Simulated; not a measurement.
GaN:
```xyz
2
Lattice="0.0000 2.1098 2.1098 2.1098 0.0000 2.1098 2.1098 2.1098 0.0000" Properties=species:S:1:pos:R:3 pbc="T T T"
Ga     0.0000     0.0000     0.0000
N      2.1098     2.1098     2.1098
```

Relaxed with PBEsol. Special points in fractions of this cell's reciprocal vectors: Γ (0.000, 0.000, 0.000); X (0.500, 0.000, 0.500); U (0.625, 0.250, 0.625); K (0.375, 0.375, 0.750); L (0.500, 0.500, 0.500); W (0.500, 0.250, 0.750).

Question: List the band energies nearest the valence-band maximum at these points for DFT-PBEsol with PAW potentials.

Answer: In eV from the valence-band maximum; about four levels below and three above (degenerate sets whole), none deeper than 8.9 eV; … stands for higher levels left out; points with the same levels are listed once.

| k | below | above |
|---|---|---|
| Γ | -0.54 -0.54 -0.54 | 2.27 … |
| X | -7.25 -3.11 -3.11 | 0.54 7.65 … |
| U | -6.26 -5.83 -2.17 | 3.13 8.87 … |
| L | -8.36 -0.18 -0.18 | 4.60 … |
| W | -5.44 -5.44 -4.70 | 5.11 9.82 … |

Space group Fm-3m (rock salt). This is a known high-pressure phase of the composition, computed here at zero pressure and temperature. The PBEsol relaxation kept the symmetry of its start; phonons on a q-mesh show no instability. Spin–orbit coupling is left out wherever it is not named.

Potentials: the later of the program's two PAW sets.
